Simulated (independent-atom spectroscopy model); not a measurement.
**Microprobe k-ratios of BaAs₂Rh₂**

Material: BaAs₂Rh₂, density 7.601 g/cm³ (from a DFT-relaxed cell). Simulated microprobe data: single-scattering Monte Carlo (8000 tracks, Dirac elastic cross sections, Joy-Luo stopping), k-ratios against notional pure-element standards, absorption on the way out, no fluorescence or Coster-Kronig feeding. H to Be give no line.

Input settings:

```yaml
task: "epma"
elements: ["Ba", "As", "Rh"]
counts: [1, 2, 2]
density: 7.601   # g/cm^3
beam_energy: 25.0   # keV
take_off_angle: 40   # deg
```

Beam 25 keV at normal incidence, take-off angle 40°.

```csv
line,mass share (%),k-ratio,k / mass fraction,escaping fraction,mean depth (nm)
Ba Lα,27.9,0.232,0.83,0.73,500
As Lα,30.4,0.134,0.44,0.22,560
Rh Lα,41.7,0.345,0.83,0.59,530
```

Run: 1.4 s of CPU time on 1 thread of Intel(R) Xeon(R) Processor @ 2.60GHz (shared host), peak memory 0.87 GiB. The time includes the standards where they had not yet been cached.
